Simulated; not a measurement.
Given:

AgI:
Space group F-43m (No. 216); a = b = c = 6.348 Å, α = β = γ = 90.00°

| atom | site | symmetry | x | y | z |
|---|---|---|---|---|---|
| Ag | 4a | -43m | 0.0000 | 0.0000 | 0.0000 |
| I | 4d | -43m | 0.7500 | 0.7500 | 0.7500 |
(The calculation used a cell of 2 atoms; values per cell refer to that cell.)

This is the LDA-relaxed structure.

Problem. All from LDA in a plane-wave PAW code, unless another level is named. Give the Born charges (a third of the trace).

Solution. Ag +1.18, I -1.18 e.

Problem. And the electronic dielectric constant ε∞ (DFPT)?

Solution. 5.93.

Symmetry was held in the LDA relaxation; phonons on a q-mesh show no instability. The run is not spin-polarised. Spin–orbit coupling is left out wherever it is not named.

Potentials: the later of the program's two PAW sets.
